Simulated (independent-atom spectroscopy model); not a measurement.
# Angle-resolved photoemission from 1.1 nm WS₂ on Si

Model calculation of the angle-resolved photoelectron peak ratio of a uniform film on a substrate, with effective attenuation lengths from TPP-2M inelastic mean free paths (nominal band gaps) corrected for elastic scattering by the single-scattering albedo, Dirac-Hartree-Slater cross sections, magic-angle geometry in the dipole approximation. Angles are from the surface normal. Film WS₂ (7.18 g/cm³) on Si (2.33 g/cm³), photon energy 1486.7 eV, peaks W 4d5/2 (film) and Si 2s (substrate).

Attenuation lengths: 1.83 nm for the film peak in the film, 1.94 nm for the substrate peak in the film and 2.75 nm in the substrate.

The ratio is R = R∞·[1 − exp(−d/(L_f cos θ))]/exp(−d/(L_s cos θ)), with L_f and L_s the first two lengths and R∞ = 2.337 the ratio of the bulk signals, which holds the third.

| emission angle (°) | film/substrate ratio |
| --- | --- |
| 0 | 1.87 |
| 10 | 1.90 |
| 20 | 2.02 |
| 30 | 2.26 |
| 40 | 2.67 |
| 45 | 2.99 |
| 50 | 3.44 |
| 55 | 4.09 |
